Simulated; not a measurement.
An input for a plane-wave PAW code:

```yaml
crystal:
  lattice:
    - [4.1978145298, -1.0e-10, 0.0]
    - [-2.0989072648, 3.6354140232, 0.0]
    - [0.0, 0.0, 4.5208657472]
  atoms:
    - { symbol: Pa, position: [0.0, 0.0, 0.0], spin: 0.77 }
    - { symbol: Pt, position: [0.6666666667, 0.3333333333, 0.5] }
    - { symbol: Si, position: [0.3333333333, 0.6666666667, 0.5] }
basis:
  ecutwfc: 420
  ecutrho_ratio: 4
kpoints:
  mp_grid: { grid: [6, 6, 4] }
hamiltonian:
  xc: pbesol
scf:
  occupations: { method: gaussian, width: 0.05 }
  lower_state_search: "off"
output:
  forces: true
  stress: true
  eigenvalues: true
  populations: true
magnetization:
  spin_polarized: true
relax:
  f_tol: 0.04
  max_steps: 40
  cell: { stress_tol: 0.4, fix: [volume] }
checkpoint:
  read: start.run
```

Launched as:
```sh
dft run input.yaml --threads 4 --pin off --max-ram 4096MiB --backend cpu --events-out ev --progress --plain --runs-dir out
```

The folder start.run holds the converged state of an earlier run on the same cell; the run starts from that state's density and uses only the symmetry operations that the state has.

This is a trial structure made by placing the elements on a prototype's sites, so it needn't be the stable form.

What the program printed, in part:

```
band count auto-derived: 27 (N_el = 35.0; filled up to band 18; 22 by the electrons, moments and atoms)
Pseudopotentials: kind: paw
Pseudopotential: Pa, paw, valence charge 13, recommended cutoff 420 eV (normal), Pa.paw
Pseudopotential: Pt, paw, valence charge 18, recommended cutoff 420 eV (normal), Pt.paw
Pseudopotential: Si, paw, valence charge 4, recommended cutoff 420 eV (normal), Si.paw
Crystal: 3 atoms, lattice volume = 68.992 Å³
Basis set: ecut = 420 eV, 1341 PW (Γ), exchange–correlation on 60×60×64 points (8 copies of the dense FFT grid, shifted against one another)
Bands: 27, of which v1, the nominal top of the filled ones, is band 18 counted from 1 (17 counted from 0)
Symmetry: 12 space group operations
Space group: P-6m2 (ITA 187), of the structure as read, at distance tolerance 4.1e-5 Å
Magnetic group: BNS 187.209 (UNI 1439), of the structure as read, at distance tolerance 4.1e-5 Å
k-points: 21 of 144 (time reversal used)
Initial density: read from a saved state, or passed on in memory by an earlier SCF of this step, an earlier step, the calling program or the single point that the run made first
Starting moments: Σ|m| = 0.77 μB on 1 of 3 sites; this step starts from the density that it was given
Initial wavefunctions: pseudopotential atomic-orbital guess
Functional: x = pbesol(κ = 0.804, μ = 0.12346), c = pbesol(β = 0.046)
iter 1 solved again at ethr=4.85e-7 eV; its pass at ethr=3.10e-3 eV (dr2=1.70e-4 eV) is discarded
```

SCF trace (energy estimate counted from the last row; the run made several SCF loops, for ionic steps, more bands or searches for a lower state, numbered loop.iteration):
| iteration | ΔE (eV) | density residual (eV) | M (μB) |
| --- | --- | --- | --- |
| 1.1 | 0.168 | 8.06e-10 | 0.989 |
| 1.2 | 0.168 | 1.66e-10 | 0.989 |
| 1.3 | 0.168 | 8.54e-11 | 0.989 |
| 2.1 | 0.036 | 1.53e-2 | 0.788 |
| 2.2 | 0.036 | 7.44e-3 | 0.766 |
| 2.3 | 0.034 | 5.14e-3 | 0.700 |
| 2.4 | 0.034 | 1.01e-3 | 0.680 |
| 2.5 | 0.034 | 7.98e-5 | 0.664 |
| 2.6 | 0.034 | 2.71e-5 | 0.647 |
| 2.7 | 0.034 | 1.91e-6 | 0.642 |
| 2.8 | 0.034 | 7.47e-7 | 0.640 |
| 2.9 | 0.034 | 7.42e-8 | 0.639 |
| 2.10 | 0.034 | 2.94e-9 | 0.639 |
| … | … | … | … |
| 5.3 | 0.000 | 1.66e-7 | 0.299 |
| 5.4 | 0.000 | 2.99e-9 | 0.299 |
| 5.5 | 0.000 | 3.20e-10 | 0.299 |
| 5.6 | 0.000 | 9.16e-12 | 0.299 |

```
SCF converged after 6 iterations
Magnetization: 0.2986 μB (17.6493 up, 17.3507 down)
Absolute magnetization: 0.3347 μB (∫|ρ↑−ρ↓|, with the PAW one-centre terms)
Per-site moments (μB) at R_I (Å): [(0.25182, 1.35010), (-0.01062, 1.04161), (-0.00563, 1.04161)]
Free energy (F): -26474.277113 eV
E sigma→0 (E₀):  -26474.275141 eV
Entropy (-TS):   -0.003945 eV (-1.315 meV/atom)
Fermi energy:    13.962782 eV
--- Per-component energies (eV) ---
  E_band       = -289.817491
  E_kinetic    = 914.778123
  E_local      = -2916.684601  (includes V_loc(G=0)·N_el)
  E_nonlocal   = 418.865348
  E_hartree    = 1106.476535
  E_xc         = -544.556066
  E_vxc        = -522.073329  (∫ρ·V_xc dr)
  E_paw        = -22096.431829  (= ΣΔE_a)
  E_vpaw       = -397.656400  (= ΣTr[D̂ρ^β])
  E_aug_tail   = 0.000189  (compensation charges beyond the density's cutoff)
  E_ewald      = -3357.197170
  E_core_change = 0.476304  (= ΣΔE_core)
  E_smearing   = -0.003945  (= −TS)
--- Forces (eV/Å), atoms counted from 1 ---
  atom   1  Pa     0.00000000     0.00000000     0.00000000
  atom   2  Pt     0.00000000     0.00000000     0.00000000
  atom   3  Si     0.00000000     0.00000000     0.00000000
--- Stress (GPa, compression-positive) ---
      -20.478691       0.000000       0.000000
        0.000000     -20.478691       0.000000
        0.000000       0.000000     -20.772094
  P = ⅓ Tr σ = -20.5765 GPa (-205.765 kbar)
--- Band table (eV; the first three rows and the last of 42) ---
  k-point 0 ↑: bands = ["-84.7717", "-38.9725", "-38.9725", "-38.8197", "-28.6065", "-4.8735", "-4.8227", "-4.8227", "4.3850", "9.2776", "9.2776", "9.7190", "10.5956", "10.5956", "13.0795", "13.3159", "13.6244", "13.6244", "14.5486", "14.5486", "14.5538", "14.5538", "14.6663", "14.8548", "15.7050", "16.7603", "17.0280"]
  k-point 1 ↑: bands = ["-84.7717", "-38.9725", "-38.9725", "-38.8203", "-28.6022", "-5.0618", "-4.8076", "-4.8076", "4.9993", "9.1298", "9.1298", "9.9014", "10.5099", "10.5099", "12.0352", "13.5888", "13.6797", "13.6797", "14.5179", "14.5179", "14.5627", "14.6693", "14.9078", "14.9078", "15.7219", "16.5991", "16.5991"]
  k-point 2 ↑: bands = ["-84.7717", "-38.9725", "-38.9725", "-38.8210", "-28.5979", "-5.2382", "-4.7923", "-4.7923", "5.7662", "9.0199", "9.0199", "9.6541", "10.3525", "10.3525", "11.4084", "13.7357", "13.7357", "13.8320", "14.3009", "14.5321", "14.5321", "14.6723", "15.7073", "15.7073", "16.2069", "16.2069", "16.9787"]
  k-point 20 ↓: bands = ["-84.7780", "-38.9804", "-38.9803", "-38.8303", "-28.4521", "-5.0030", "-4.8650", "-4.8349", "6.2264", "8.5046", "10.2062", "10.2523", "10.3656", "11.1839", "11.3658", "12.5549", "12.8378", "13.8575", "14.3355", "14.4016", "14.4275", "14.6747", "14.6946", "14.7002", "14.7076", "17.9767", "18.3970"]
--- Relaxed structure (4 steps of the walk, 4 accepted, 1 SCFs on fresh bases) ---
  F+E_penalty+E_count = -26474.27711336 eV   max|allowed force component| = 1.033e-16 eV/Å   (the final SCF, on the basis selected at the relaxed cell)
  cell:  # Å, volume = 68.9920 Å³
    - [4.37364, 0.00000, 0.00000]
    - [-2.18682, 3.78768, 0.00000]
    - [0.00000, 0.00000, 4.16469]
  atoms:
    - { symbol: Pa, position: [0.00000, 0.00000, 0.00000] }
    - { symbol: Pt, position: [0.66667, 0.33333, 0.5] }
    - { symbol: Si, position: [0.33333, 0.66667, 0.5] }
--- Löwdin populations: 3 sites ---
  site symbol       q [e]    m [muB]
     0     Pa     13.0932     0.3279
     1     Pt     17.5367    -0.0136
     2     Si      4.1819    -0.0187
```

In short (PBEsol): energy lowered by 55.9 meV/atom, pressure -20.6 GPa, gap on the mesh zero (metallic), site spin moments Pa 0.25 μB.

It took roughly 60 core-seconds on a shared host.

These numbers lack spin–orbit coupling. Site moments are of spin, integrated over atomic spheres. The k-mesh is coarse, so small energy differences aren't converged.
